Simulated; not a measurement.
# Formation energy of CsCl-type RaCu

Method: PBEsol, scalar-relativistic; no spin polarisation; PAW, 600 eV, Γ-centred 8×8×8 mesh, 0.05 eV Gaussian smearing. The datasets are the program's generated set soft_2.

The cell came from substitution into a structure type; no database entry of this phase was matched, which doesn't show that none exists.

Symmetry: Pm-3m, No. 221, cubic system. The conventional cell has a = 3.964 Å, b = 3.964 Å, c = 3.964 Å, α = 90.00°, β = 90.00°, γ = 90.00°. Ra (site symmetry m-3m) has 8 Cu at 3.43 Å as nearest neighbours. Around Cu (site symmetry m-3m) lie 8 Ra at 3.43 Å. (Shells end 15 % past the nearest neighbour.)

The elements were computed in their standard states with the same datasets, cutoff and functional (metals past bismuth relaxed, though not below 94.5 % of their measured volumes, the rest of the way estimated from pressure and bulk modulus). Total energies depend on the potentials used, so only differences within one code and one set of settings carry meaning.

Energy of the relaxed cell (2 atoms, smearing extrapolated to zero): -21773.695 eV. Elements, in eV/atom: Ra -15185.392, Cu -6588.777.

Question: What is the formation energy?

Answer: [-21773.695 − (1 × -15185.392 + 1 × -6588.777)] / 2 = 0.24 eV/atom, or 23 kJ per mole of atoms.

The value is for 0 K, without zero-point energy. A positive value means that this structure is unstable even against the elements at this level.

The calculation's cell holds 39 valence electrons, an odd number. Without magnetic order each band takes two, so one stays part-filled and the crystal must be a metal. (Only strong correlation, outside this picture, could make a Mott insulator of it.)

Spin–orbit coupling, which matters for such heavy elements, is left out.

Run times: 5 of the runs behind this (PBEsol single point; inputs of 2 atoms) needed 5.2 to 16 s of wall time each (median 5.6 s), on 4 threads (processor not recorded). Launch command: `dft run input.yaml --threads 4 --pin off --max-ram 4096MiB --backend cpu --events-out ev --progress --plain --runs-dir out`. The program was a development build.
